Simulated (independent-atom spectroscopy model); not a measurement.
**Microprobe k-ratios of LaCu₂**

Material: LaCu₂, density 7.093 g/cm³ (from a cell in the Crystallography Open Database). Simulated microprobe data: single-scattering Monte Carlo (8000 tracks, Dirac elastic cross sections, Joy-Luo stopping), k-ratios against notional pure-element standards, absorption on the way out, no fluorescence or Coster-Kronig feeding. H to Be give no line.

Beam 15 keV at normal incidence, take-off angle 52.5°.

```
 line  mass share (%)  k-ratio  k / mass fraction  escaping fraction  mean depth (nm)
La Lα            52.2    0.484               0.93               0.95              210
Cu Kα            47.8    0.517               1.08               0.97              160
```

Run: 0.58 s of CPU time on 1 thread of Intel(R) Xeon(R) Processor @ 2.60GHz (shared host), peak memory 0.87 GiB. The time includes the standards where they had not yet been cached.
